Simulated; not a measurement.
S (α-S8), relaxed with PBE (plane waves, PAW): a = 12.7931 Å, b = 15.4731 Å, c = 24.7775 Å, α = β = γ = 90.00°.

- gap (eV) = 2.71

### Question
The same phase is relaxed and computed with PBE+D3(BJ) in the same code. What are the cell and these values now?

### Answer
a = 10.3290 Å, b = 12.6892 Å, c = 24.3909 Å, α = 90.00°, β = 90.00°, γ = 90.00°.

- gap (eV): 1.92

Relaxed far from the usual cell of the phase: S, α-S8 with PBE. Weakly bound layers, chains or molecules computed without a dispersion correction, so cells and soft constants are ill determined: S, α-S8 with PBE. All cells were relaxed under the symmetry of their starts (and spin orders); stability against distortions was not tested throughout.

Potentials: the earlier of the program's two PAW sets.

The program is a plane-wave DFT code.
